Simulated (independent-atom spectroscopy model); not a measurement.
Simulated: specular X-ray reflectivity by Parratt recursion with Névot-Croce roughness and Henke factors; no beam divergence or background; θ is the grazing angle of incidence, not 2θ. Photon energy 8047.8 eV (λ = 1.5406 Å).

Q: A film of Sc lies on MgO (density 3.58 g/cm³, roughness 0.82 nm). What thickness, density and surface roughness give this curve?

```tsv
θ (°)	log₁₀ R
0.1	-0.03
0.15	-0.05
0.2	-0.09
0.25	-0.21
0.3	-1.39
0.35	-1.34
0.4	-1.69
0.45	-2.23
0.5	-2.65
0.55	-2.57
0.6	-2.54
0.65	-2.69
0.7	-2.99
0.75	-3.32
0.8	-3.38
0.85	-3.30
0.9	-3.32
0.95	-3.47
1	-3.71
1.05	-3.89
1.1	-3.89
1.15	-3.85
1.2	-3.89
1.25	-4.02
1.3	-4.19
1.35	-4.29
1.4	-4.29
1.45	-4.29
1.5	-4.34
1.55	-4.44
1.6	-4.55
1.65	-4.61
1.7	-4.63
1.75	-4.65
1.8	-4.70
1.85	-4.78
1.9	-4.85
1.95	-4.90
2	-4.93
2.05	-4.96
2.1	-5.00
2.15	-5.06
2.2	-5.11
2.25	-5.15
2.3	-5.19
2.35	-5.22
2.4	-5.27
2.45	-5.31
2.5	-5.35
2.55	-5.39
2.6	-5.42
2.65	-5.46
2.7	-5.50
2.75	-5.53
2.8	-5.57
2.85	-5.61
2.9	-5.64
2.95	-5.67
3	-5.71
3.05	-5.74
```

A: The curve was made with thickness 14.9 nm, density 2.92 g/cm³ and roughness 0.13 nm. In a fit the fringe spacing fixes the thickness, the fringe contrast the density (the film is lighter than the substrate, whose critical angle can dominate), and the decay at high angle the roughness. Three successive clear minima on this grid, from 0.5° to 1.05°, give λ/(2Δsin θ) ≈ 16 nm without a refraction correction.
